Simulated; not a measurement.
Input file for the unnamed code:

Unnamed-code input:
```yaml
crystal:
  lattice:
    - [4.382635953, 0.0, 0.0]
    - [0.0, 4.382635953, 0.0]
    - [0.0, 0.0, 4.382635953]
  atoms:
    - { symbol: Co, position: [0.8542019428, 0.6457980572, 0.3542019428] }
    - { symbol: Co, position: [0.6457980572, 0.3542019428, 0.8542019428] }
    - { symbol: Co, position: [0.3542019428, 0.8542019428, 0.6457980572] }
    - { symbol: Co, position: [0.1457980572, 0.1457980572, 0.1457980572] }
    - { symbol: Si, position: [0.1564515704, 0.3435484296, 0.6564515704] }
    - { symbol: Si, position: [0.3435484296, 0.6564515704, 0.1564515704] }
    - { symbol: Si, position: [0.6564515704, 0.1564515704, 0.3435484296] }
    - { symbol: Si, position: [0.8435484296, 0.8435484296, 0.8435484296] }
kpoints:
  mp_grid: { grid: [9, 9, 9] }
  band_path:
    path:
      - [[0.0, 0.0, 0.0], [0.0, 0.5, 0.0], [0.5, 0.5, 0.0], [0.0, 0.0, 0.0], [0.5, 0.5, 0.5], [0.0, 0.5, 0.0]]  # Γ-X-M-Γ-R-X
      - [[0.5, 0.5, 0.5], [0.5, 0.5, 0.0], [0.5, 0.0, 0.0]]  # R-M-X_1
    npoints: 16
hamiltonian:
  xc: r2scan
  pseudopotentials: { paw: { folder: ./paw }, kind: paw }
scf:
  n_extra_bands: 16
  convergence: { dr2_threshold: 0.0000000001 }
  occupations: { method: gaussian, width: 0.05 }
checkpoint: { write: metal.run }
output:
  forces: true
  stress: true
  eigenvalues: true
  cutoff_correction: 700 eV
  dos:
    e_range: [-15.0, 12.0]
    de: 0.05
    nscf_kmesh: { grid: [14, 14, 14] }
    projected: { site_lists: { cell: [Co, Si] } }
```

Output (shortened):

```
Pseudopotentials: kind: paw
Pseudopotential: Co, paw, valence charge 17
Pseudopotential: Si, paw, valence charge 4
Functional definition: r2SCAN
Crystal: 8 atoms, lattice volume = 84.179 Å³
Basis set: ecut = 500 eV, 2103 PW (Γ), exchange–correlation on 128×128×128 points (64 copies of the dense FFT grid, shifted against one another)
Bands: 58, of which v1, the nominal top of the filled ones, is band 42 counted from 1 (41 counted from 0)
Symmetry: 12 space group operations
Space group: P213 (ITA 198), of the structure as read, at distance tolerance 4.4e-5 Å
k-points: 45 of 729 (time reversal used)
PAW frozen core: Co, regenerated for the run's functional
PAW frozen core: Si, regenerated for the run's functional
Initial density: superposition of atomic densities (chi_scale 0.1, normalization cell, long waves kept (reshape's long-wave potential 0.00 eV rms))
Initial wavefunctions: pseudopotential atomic-orbital guess
Eigensolver: davidson
Functional: x = r2scan, c = r2scan; τ floored in thin density (d = 2e-4 eV/Å³)
SCF iter   1: F=—  HF=-23087.244781 eV  |F-HF|=—  |Δ(HF+E_count)|=         —  Δρ=1.23e-1  dr2=1.24e1  dr2_τ=3.80e-1  ethr=3.10e-3  ⟨swp⟩=5.8  Hψ=10274  notcnv=0  defer=101
all-band conjugate gradients solve this SCF's bands
preconditioner: auto → Kerker (q_TF=auto, 2.727 Å⁻¹)
SCF iter   2: F=—  HF=-23087.158288 eV  |F-HF|=—  |Δ(HF+E_count)|=   8.65e-2  Δρ=6.53e-2  dr2=2.01e0  dr2_τ=4.00e-2  ethr=3.10e-3  ⟨swp⟩=3.0  Hψ=4819  notcnv=0  defer=409
SCF iter   3: F=—  HF=-23086.680698 eV  |F-HF|=—  |Δ(HF+E_count)|=   4.78e-1  Δρ=5.04e-2  dr2=2.38e0  dr2_τ=1.11e-2  ethr=2.39e-3  ⟨swp⟩=4.0  Hψ=5447  notcnv=0  defer=422
SCF iter   4: F=—  HF=-23086.316279 eV  |F-HF|=—  |Δ(HF+E_count)|=   3.64e-1  Δρ=1.27e-2  dr2=1.13e-1  dr2_τ=6.54e-4  ethr=2.39e-3  ⟨swp⟩=2.0  Hψ=3167  notcnv=0  defer=422
SCF iter   5: F=—  HF=-23086.309459 eV  |F-HF|=—  |Δ(HF+E_count)|=   6.82e-3  Δρ=6.20e-3  dr2=2.94e-2  dr2_τ=1.29e-4  ethr=1.34e-4  ⟨swp⟩=3.0  Hψ=4693  notcnv=0  defer=414
SCF iter   6: F=—  HF=-23086.306486 eV  |F-HF|=—  |Δ(HF+E_count)|=   2.97e-3  Δρ=2.01e-3  dr2=2.20e-3  dr2_τ=1.67e-5  ethr=3.50e-5  ⟨swp⟩=2.8  Hψ=3414  notcnv=0  defer=414
SCF iter   7: F=—  HF=-23086.306653 eV  |F-HF|=—  |Δ(HF+E_count)|=   1.67e-4  Δρ=1.91e-4  dr2=2.39e-5  dr2_τ=4.45e-7  ethr=2.62e-6  ⟨swp⟩=2.6  Hψ=3394  notcnv=0  defer=414
SCF iter   8: F=—  HF=-23086.306658 eV  |F-HF|=—  |Δ(HF+E_count)|=   5.68e-6  Δρ=4.86e-5  dr2=1.58e-6  dr2_τ=1.44e-8  ethr=2.84e-8  ⟨swp⟩=2.0  Hψ=3352  notcnv=0  defer=414
SCF iter  12: F=-23086.306651 eV  HF=-23086.306651 eV  |F-HF|=0.00e0  |Δ(HF+E_count)|=  9.82e-11  Δρ=1.52e-7  dr2=1.85e-11  dr2_τ=1.75e-13  ethr=1.00e-12  ⟨swp⟩=10.7  Hψ=13426  notcnv=0
SCF 1 converged in 12 iterations: F = -23086.306651 eV  dr2 = 1.85e-11
NSCF: frozen V_eff on 114 k-points
NSCF: frozen V_eff on 176 k-points
SCF converged after 12 iterations
Free energy (F): -23086.306651 eV
Harris-Foulkes:  -23086.306651 eV  (|F-HF|=0.00e0)
Internal energy: -23086.305013 eV  (E = F + TS)
E sigma→0 (E₀):  -23086.305832 eV
Entropy (-TS):   -0.001638 eV (-0.205 meV/atom)
Estimated correction to a cutoff of 700 eV: -0.008706 eV
Fermi energy:    17.224806 eV
--- Per-component energies (eV) ---
  E_band       = -994.898884
  E_kinetic    = 1373.084853
  E_local      = -13333.921015  (includes V_loc(G=0)·N_el)
  E_nonlocal   = 1852.257923
  E_hartree    = 6095.292904
  E_xc         = -570.492649
  E_vxc        = -740.511304  (∫ρ·V_xc dr)
  E_paw        = -8435.215558  (= ΣΔE_a)
  E_vpaw       = -2384.882825  (= ΣTr[D̂ρ^β])
  E_aug_tail   = -0.000258  (compensation charges beyond the density's cutoff)
  E_vtau       = 48.487580  (kinetic-family band-sum trace: ∫τ·v_τ [+ j·A + Jᵃ·Aᵃ] dr)
  E_ewald      = -10065.824659
  E_core_change = -1.486554  (= ΣΔE_core)
  E_smearing   = -0.001638  (= −TS)
  E_closure    = 0.000000  (closes the sum)
  Σ components = -23086.306651   (vs F -23086.306651, Δ=0.00e0)
  [band-id]    e_kinetic+e_local+e_nonlocal+2·e_hartree+e_vxc+e_vpaw+e_augmentation_tail+e_vtau = -994.899238   (vs E_band -994.898884, Δ=-3.54e-4)
--- Forces (eV/Å), atoms counted from 1 ---
  atom   1  Co     0.00495740    -0.00495740     0.00495740
  atom   2  Co    -0.00495740     0.00495740     0.00495740
  atom   3  Co     0.00495740     0.00495740    -0.00495740
  atom   4  Co    -0.00495740    -0.00495740    -0.00495740
  atom   5  Si    -0.00330580     0.00330580    -0.00330580
  atom   6  Si     0.00330580    -0.00330580    -0.00330580
  atom   7  Si    -0.00330580    -0.00330580     0.00330580
  atom   8  Si     0.00330580     0.00330580     0.00330580
  max |Σ_I F_I| component: 1.20e-16 eV/Å
--- Stress (GPa, compression-positive) ---
       -0.023278       0.000000       0.000000
        0.000000      -0.023278       0.000000
        0.000000       0.000000      -0.023278
  P = ⅓ Tr σ = -0.0233 GPa (-0.233 kbar)
  The stress holds the Pulay correction. Without it, at fixed plane waves, as pw.x and ABINIT print it: P = -0.1066 GPa
  The stress includes an estimate of the error left by incomplete SCF convergence (largest component 0.0001 GPa).
--- Band table (eV; the first three rows and the last of 45) ---
  k-point 0: bands = ["-81.0901", "-81.0762", "-81.0762", "-81.0762", "-43.0664", "-43.0664", "-43.0664", "-43.0163", "-43.0006", "-43.0006", "-43.0006", "-42.9576", "-42.9576", "-42.9392", "-42.9392", "-42.9392", "2.4976", "8.4510", "8.4510", "8.4510", "11.2203", "11.2203", "11.2203", "13.1186", "13.1186", "13.1186", "13.8483", "13.8670", "13.8670", "14.2957", "14.2957", "14.2957", "14.6977", "14.6977", "14.6977", "16.2041", "16.2041", "16.2041", "16.3538", "16.3538", "17.2329", "17.2329", "17.2329", "20.0993", "20.0993", "20.0993", "20.3786", "20.3786", "21.0783", "21.0783", "21.0783", "22.4401", "23.7486", "23.7486", "23.7486", "26.2080", "26.2080", "26.2080"]
  k-point 1: bands = ["-81.0897", "-81.0776", "-81.0761", "-81.0752", "-43.0706", "-43.0670", "-43.0609", "-43.0175", "-43.0070", "-43.0020", "-42.9928", "-42.9573", "-42.9562", "-42.9406", "-42.9402", "-42.9384", "2.5972", "7.7008", "8.5146", "9.0076", "10.7907", "11.2795", "11.7879", "12.5419", "12.8938", "13.6628", "13.7355", "13.8893", "14.0394", "14.2554", "14.2925", "14.3057", "14.6109", "14.6818", "14.8983", "16.0953", "16.0954", "16.3311", "16.3582", "16.3665", "17.0467", "17.1945", "17.5046", "19.6120", "19.7158", "19.9708", "20.1058", "20.6812", "21.2601", "21.2897", "21.5130", "22.8029", "22.9917", "24.1178", "24.8156", "25.6153", "25.6569", "25.8398"]
  k-point 2: bands = ["-81.0888", "-81.0793", "-81.0758", "-81.0746", "-43.0732", "-43.0685", "-43.0543", "-43.0209", "-43.0114", "-43.0052", "-42.9840", "-42.9565", "-42.9526", "-42.9430", "-42.9425", "-42.9384", "2.8939", "6.7729", "8.7017", "9.4698", "10.5701", "11.4224", "11.8890", "12.4686", "12.4772", "13.4390", "13.9555", "13.9718", "14.2028", "14.3130", "14.3187", "14.3229", "14.6120", "14.6983", "15.0537", "15.8508", "16.0376", "16.2644", "16.3738", "16.4921", "16.9039", "17.0838", "17.9213", "19.2167", "19.2379", "19.4755", "19.8826", "21.0104", "21.4938", "21.5418", "22.2620", "22.9339", "23.4350", "24.5230", "24.5259", "24.8951", "25.3128", "26.8001"]
  k-point 44: bands = ["-81.0808", "-81.0806", "-81.0787", "-81.0785", "-43.0628", "-43.0620", "-43.0570", "-43.0560", "-42.9956", "-42.9943", "-42.9863", "-42.9849", "-42.9405", "-42.9399", "-42.9367", "-42.9362", "6.5807", "6.8163", "7.2909", "7.4993", "9.3283", "9.5228", "10.1195", "10.2983", "13.7551", "13.8424", "13.8709", "14.0179", "14.0752", "14.2148", "14.2287", "14.2790", "15.6011", "15.6755", "15.7836", "15.7992", "15.8506", "15.8507", "15.8989", "15.9320", "16.9133", "16.9443", "17.1775", "17.2227", "22.2136", "22.7462", "22.7767", "23.2960", "23.3322", "23.7292", "23.9087", "24.2217", "24.5363", "24.8911", "25.8818", "26.0549", "26.7528", "27.2574"]
  band table: 58 of 58 bands, residual norms ≤ 1.0e-3 eV
```

Cost: very roughly 3 core-minutes on shared cores.

Space group P2_13. The r²SCAN relaxation kept the symmetry of its start. No spin polarisation was allowed.

Potentials: the earlier of the program's two PAW sets. The files were generated under PBE; for other functionals the program regenerates the frozen cores, and for LDA and PBEsol the local potential too.

The unnamed code is a plane-wave DFT program.
